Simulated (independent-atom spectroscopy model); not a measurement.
X-ray reflectivity of NiO / AlAs / HfN / Be / SiO₂

Model calculation of the specular X-ray reflectivity by Parratt recursion with Névot-Croce roughness and Henke factors; no beam divergence or background; θ is the grazing angle of incidence, not 2θ. Photon energy 6930.3 eV; layers from the top.

```
layer  density (g/cm³)  thickness (nm)  roughness of its top (nm)
  NiO             5.72            12.1                       0.35
 AlAs             3.55            6.53                       0.28
  HfN            13.42            3.43                       0.56
   Be             1.64            2.09                       0.34
 SiO₂              2.2       substrate                        0.7
```

```tsv
θ (°)	log₁₀ R
0.1	-0.01
0.15	-0.01
0.2	-0.01
0.25	-0.02
0.3	-0.03
0.35	-0.06
0.4	-0.60
0.45	-0.53
0.5	-0.46
0.55	-0.85
0.6	-1.13
0.65	-0.86
0.7	-0.90
0.75	-1.27
0.8	-1.82
0.85	-1.59
0.9	-1.48
0.95	-1.71
1	-2.17
1.05	-2.10
1.1	-1.88
1.15	-1.95
1.2	-2.33
1.25	-3.06
1.3	-2.98
1.35	-2.80
1.4	-3.12
1.45	-4.47
1.5	-3.52
1.55	-3.15
1.6	-3.31
1.65	-4.20
1.7	-4.23
1.75	-3.55
1.8	-3.60
1.85	-4.35
1.9	-4.19
1.95	-3.47
2	-3.30
2.05	-3.46
```

The reflectivity stays below one half from 0.4° on. Away from its ends the grid shows 8 minima deeper than 0.02 in log₁₀ R, and log₁₀ R is -3.5 at 2.05°.
